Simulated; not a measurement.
# Is this CoSn₂ structure a true minimum?

The structure comes from a generated guess, relaxed at this level; another structure or a mixture of phases may lie lower.

These are results of an electronic-structure code, DFT PBE, scalar-relativistic, plane waves, PAW, not measurements. Plane waves to 420 eV, a k mesh through Γ of 8×8×8 on the computed 6-atom cell and Gaussian smearing (0.10 eV); no spin polarisation.

The cell below (6 atoms, space group I4/mmm (No. 139)) is relaxed within its symmetry.

```yaml
crystal:
  lattice:
    - [-3.08846, 3.08846, 3.22729]
    - [3.08846, -3.08846, 3.22729]
    - [3.08846, 3.08846, -3.22729]
  atoms:
    - { symbol: Co, position: [0.21440, 0.21440, 0.00000] }
    - { symbol: Co, position: [0.78560, 0.78560, 0.00000] }
    - { symbol: Sn, position: [0.73992, 0.73992, 0.47984] }
    - { symbol: Sn, position: [0.26008, 0.26008, 0.52016] }
    - { symbol: Sn, position: [0.73992, 0.26008, 0.00000] }
    - { symbol: Sn, position: [0.26008, 0.73992, 0.00000] }
```

For the test a repeat of it with 12 atoms (edges 5.43, 5.43, 8.74 Å) was strained at random (σ = 1.5 % a component), the atoms were moved at random (σ = 0.05 Å), and all was relaxed again on a coarse 4×4×4 mesh (in the run’s order of axes) with 0.20 eV smearing, with no symmetry imposed.


Task: Does it come back?

Result: It doesn't return. The energy falls by 205 meV/atom on that mesh, the volume changes by -9.2 %, and the end has space group I4/mcm (No. 140) at a loose tolerance. Relaxed again on a 10×10×10 mesh with 0.10 eV smearing, the new structure lies 206 meV/atom below the first (mesh in the axes of the run's cell; the cell below is made exact in the group named). Space group I4/mcm (No. 140), tetragonal, a = 6.375 Å, c = 5.491 Å. Co is surrounded by 8 Sn at 2.75 Å and 2 Co at 2.75 Å; Sn is surrounded by 4 Co at 2.75 Å, 3 Sn at 2.99–3.14 Å and 8 Sn at 3.36–3.47 Å.

```cif
data_structure
_symmetry_space_group_name_H-M 'I4/mcm'
_symmetry_Int_Tables_number 140
_cell_length_a 6.3747
_cell_length_b 6.3747
_cell_length_c 5.4908
_cell_angle_alpha 90.000
_cell_angle_beta 90.000
_cell_angle_gamma 90.000
_cell_volume 223.13
loop_
_atom_site_label
_atom_site_type_symbol
_atom_site_symmetry_multiplicity
_atom_site_Wyckoff_symbol
_atom_site_fract_x
_atom_site_fract_y
_atom_site_fract_z
_atom_site_occupancy
Co1 Co 4 a 0.00000 0.00000 0.75000 1
Sn1 Sn 8 h 0.33396 0.83396 0.50000 1
```

Wall time of the runs with 6 to 12 atoms in the input, where recorded: PBE single point (2 runs), 5.7 to 8.6 s each; PBE cell relaxation (3 runs), 17 s to 3.7 min each. They ran on 4 threads of Intel Xeon Platinum 8488C (Sapphire Rapids). Launch command: `dft run input.yaml --threads 4 --pin off --max-ram 8192MiB --backend cpu --events-out ev --progress --plain --runs-dir out`. The times give a sense of scale, and aren't a controlled comparison. The hosts were shared with other jobs. The program was a development build.
